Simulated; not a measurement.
TiP (CsCl type, space group No. 221), PBEsol (plane waves, PAW), all energies at zero smearing, with the estimated change up to a 700 eV cutoff added, with one set of potentials and settings (totals compare only within such a set). Cell of 2 atoms (1 Ti, 1 P): -3215.608 eV.

| element | reference phase | E (eV/atom) |
|---|---|---|
| Ti | P6/mmm, 3 atoms in the cell | -2473.9163 |
| P | Cmce, 4 atoms in the cell | -740.0363 |

Formation energy per atom, worked out: (-3215.608 − 1×(-2473.9163) − 1×(-740.0363))/2 = -0.828 eV/atom (-80 kJ per mol of atoms), at 0 K, without zero-point energy or fitted corrections.

Space group Pm-3m (CsCl type). The cell is a constructed one: a structure type filled with these elements; neither database checked (COD, Materials Project) lists it. COD files the formula under space group No. 194. Its standing as an ambient phase is unchecked. The PBEsol relaxation kept the symmetry of its start. At this level the phase is mechanically unstable. The run is not spin-polarised. The references are the lowest solids computed at this level, not always the standard phases.

Potentials: the earlier of the program's two PAW sets. The files were generated under PBE; for other functionals the program regenerates the frozen cores, and for LDA and PBEsol the local potential too.
